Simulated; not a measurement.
Consider the following.

MoN:
```
CELL_PARAMETERS angstrom
      0.00000     2.16747     2.16747
      2.16747     0.00000     2.16747
      2.16747     2.16747     0.00000
ATOMIC_POSITIONS crystal
  N  0.00000 0.00000 0.00000
  Mo 0.50000 0.50000 0.50000
```

This is the PBE-relaxed structure.

### Question
All from plane-wave PAW PBE, unless another level is named. Predict the bulk modulus (Birch–Murnaghan fit).

### Answer
327 GPa.

### Question
And the highest zone-centre frequency?

### Answer
129 cm⁻¹.

### Question
Next, the elastic constants (relaxed ions, GPa)?

### Answer
C11 = 572, C12 = 206, C44 = -42.4.

Space group Fm-3m (rock salt). A made-up cell: these elements were put on the sites of a structure type; the Crystallography Open Database copy checked does not list it. COD files the formula under space group No. 186, so this cell is another polymorph or a model. Its standing as an ambient phase is unchecked. Symmetry was held in the PBE relaxation. At this level the phase is mechanically unstable. The run is not spin-polarised. With an odd number of electrons in the cell and no spin polarisation, the count alone makes it a metal. As this level gives no gap, shear constants depend on the k-mesh and smearing (Fermi–Dirac, 0.1 eV here). As this level gives no gap, phonon frequencies hold no LO–TO term and depend on the k-mesh and smearing (Fermi–Dirac, 0.1 eV here). On the denser mesh and wider smearing of the elastic run this cell carries a stress of 0.5 GPa.

Potentials: the later of the program's two PAW sets.
